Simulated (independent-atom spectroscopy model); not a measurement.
Simulated ion backscattering from a thin film (Rutherford cross sections with L'Ecuyer screening, mean atomic weights, no energy loss or resonances); ideal resolution, and atoms about as light as the ion give no peak. Conditions: 2 MeV ⁴He ions, scattering angle 165°.

Question: Which composition gives this spectrum?

```tsv
energy (keV)	relative intensity
1200	3.8
1438	8.4
1841	100.0
```

In this model the signal per atom, relative to the largest, is 0.0383 for the peak at 1200, 0.0838 for the peak at 1438, 1.00 for the peak at 1841.

A. TiPOs
B. Ti₂P₂Os
C. Ti₂P₃Os₂
D. Ti₂POs

Answer: A. Assignments: 1200 P, 1438 Ti, 1841 Os. Intensity over signal per atom gives P 3.8/0.0383 ≈ 100, Ti 8.4/0.0838 ≈ 100, Os 100.0/1.00 ≈ 100, in the ratio 1 : 1 : 1.
